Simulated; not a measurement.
Relaxed-ion elastic tensor of AlPd (CsCl type, Pm-3m) in GPa (Voigt order), PBEsol in a plane-wave PAW code; density 7.87 g/cm³, 14.08 Å³ per atom.

```
 209   152   152   0.0   0.0   0.0
 152   209   152   0.0   0.0   0.0
 152   152   209   0.0   0.0   0.0
 0.0   0.0   0.0  89.7   0.0   0.0
 0.0   0.0   0.0   0.0  89.7   0.0
 0.0   0.0   0.0   0.0   0.0  89.7
```

Task: Is the crystal mechanically stable?

Result: Yes: the smallest eigenvalue of C is 57.0 GPa.

Task: Work out the Voigt, Reuss and Hill averages.

Result: K_V = 171, K_R = 171, K_H = 171; G_V = 65.2, G_R = 48.3, G_H = 56.7 GPa.

Task: Give Young's modulus, Poisson's ratio, Pugh's ratio and the universal anisotropy index.

Result: E = 9KG/(3K + G) = 153 GPa; ν = 0.35; K/G = 3.02 (ductile by the Pugh limit of 1.75); A_U = 5G_V/G_R + K_V/K_R − 6 = 1.76.

Task: Estimate the sound speeds and the Debye temperature.

Result: v_l = √((K + 4G/3)/ρ) = 5600 m/s, v_t = √(G/ρ) = 2690 m/s, mean 3020 m/s; Θ = (h/k)(3n/4πV)^(1/3) v_m = 372 K.

Task: Give the Zener ratio and Young's modulus along [100], [110] and [111].

Result: A = 2C44/(C11 − C12) = 3.15; 1/E = S11 − 2(S11 − S12 − S44/2)Γ with Γ = 0, 1/4, 1/3 gives 81.0, 157, 229 GPa.

The start of the workflow was typed in or built on a structure type; the Crystallography Open Database copy checked does not list it. Its standing as an ambient phase is unchecked. Symmetry was held in the PBEsol relaxation; its stability against distortions is not shown here. No spin polarisation was allowed. As this level gives no gap, shear constants depend on the k-mesh and smearing (Fermi–Dirac, 0.1 eV here).

Potentials: the later of the program's two PAW sets.
